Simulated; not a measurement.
Clusters are cut from relaxed bulk BP (F-43m, 11.76 Å³/atom, gap on the mesh 1.25 eV) and relaxed in a periodic box with vacuum; the excess energy counts from that bulk. Caps count from half an H2 molecule.

Theory: DFT PBE, scalar-relativistic, plane waves, PAW.

Settings: cutoff 420 eV, Γ-centred mesh 1×1×1 on the computed 14-atom cell, Gaussian smearing of 0.05 eV; no spin polarisation.

Start (B2P2H10, sphere cut):

```
CELL_PARAMETERS angstrom
12.90000 0.00000 0.00000
0.00000 12.20000 0.00000
0.00000 0.00000 12.20000
ATOMIC_POSITIONS crystal
B 0.46107 0.50000 0.40680
P 0.54922 0.40680 0.50000
B 0.63737 0.50000 0.59320
P 0.37293 0.59320 0.50000
H 0.51433 0.55632 0.35048
H 0.40781 0.44368 0.35048
H 0.48567 0.33960 0.56720
H 0.61277 0.33960 0.43280
H 0.58411 0.55632 0.64952
H 0.69062 0.55632 0.53689
H 0.69062 0.44368 0.64952
H 0.43648 0.66040 0.56720
H 0.30938 0.52600 0.56720
H 0.30938 0.66040 0.43280
```

Q: What does the relaxation give?

A: The free energy falls by 36 meV/atom.

| Quantity | Value |
| --- | --- |
| excess energy (eV per host atom) | 0.154 |
| gap on the mesh (eV) | 5.37 |
| highest filled level or Fermi level under vacuum (eV) | 6.63 |

Relaxed structure:
```yaml
crystal:
  lattice:
    - [12.90000, 0.00000, 0.00000]
    - [0.00000, 12.20000, 0.00000]
    - [0.00000, 0.00000, 12.20000]
  atoms:
    - { symbol: B, position: [0.45513, 0.48394, 0.40462] }
    - { symbol: P, position: [0.55968, 0.40983, 0.49304] }
    - { symbol: B, position: [0.62003, 0.49924, 0.60665] }
    - { symbol: P, position: [0.39625, 0.59680, 0.49582] }
    - { symbol: H, position: [0.49637, 0.53584, 0.33201] }
    - { symbol: H, position: [0.38357, 0.42767, 0.37429] }
    - { symbol: H, position: [0.51356, 0.31207, 0.53343] }
    - { symbol: H, position: [0.62920, 0.36213, 0.41642] }
    - { symbol: H, position: [0.54358, 0.52343, 0.66173] }
    - { symbol: H, position: [0.65480, 0.57892, 0.55868] }
    - { symbol: H, position: [0.68360, 0.44737, 0.65809] }
    - { symbol: H, position: [0.46363, 0.67943, 0.53428] }
    - { symbol: H, position: [0.34364, 0.56672, 0.59301] }
    - { symbol: H, position: [0.31872, 0.65893, 0.44201] }
```

Each run keeps its start's symmetry and one magnetic start, so lower states can exist.

The run took 21 s on 4 threads of Arm Neoverse V2, with other jobs on the host, peak memory 1.1 GiB.